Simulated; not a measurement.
Cd2TeSe in space group P-4m2 (No. 115; Cd on 2g, Te on 1d, Se on 1b) at seven volumes, HSE06 (plane waves, PAW), shape and atoms relaxed at each. One row is withheld.

```csv
V (Å³/atom),P (GPa),gap on the k-mesh (eV)
29.189,?,?
30.152,3.17,1.45
31.114,1.45,1.38
32.076,0.00,1.31
33.039,-1.22,1.24
34.001,-2.26,1.17
34.963,-3.14,1.10
```

**Question.** Fit the shown pressures and predict the withheld one.

**Answer.** Third-order Birch–Murnaghan: P = (3/2)B₀(x^(7/2) − x^(5/2))[1 + (3/4)(B′ − 4)(x − 1)] with x = (V₀/V)^(2/3). Least squares on the six rows gives V₀ = 32.078 Å³/atom, B₀ = 44.38 GPa, B′ = 4.59. At V = 29.189, x = 1.0649 and P = 5.20 GPa. The run itself gave 5.20 GPa.

**Question.** Do the same for the gap.

**Answer.** A parabola in y = ln(V/V₀) gives E_g = 1.31 + (-2.3)y + (-1)y² eV; at y = -0.0944 that is 1.52 eV. The run gave 1.52 eV.

The first step of the workflow began from a Materials Project structure, measured or hypothetical; the Crystallography Open Database copy checked does not list it. Its standing as an ambient phase is unchecked. Symmetry was held in the HSE06 relaxation; whether a distortion lowers the energy is not shown. Scalar-relativistic: spin–orbit coupling is off unless named, which matters more the heavier the elements.

Potentials: the later of the program's two PAW sets.
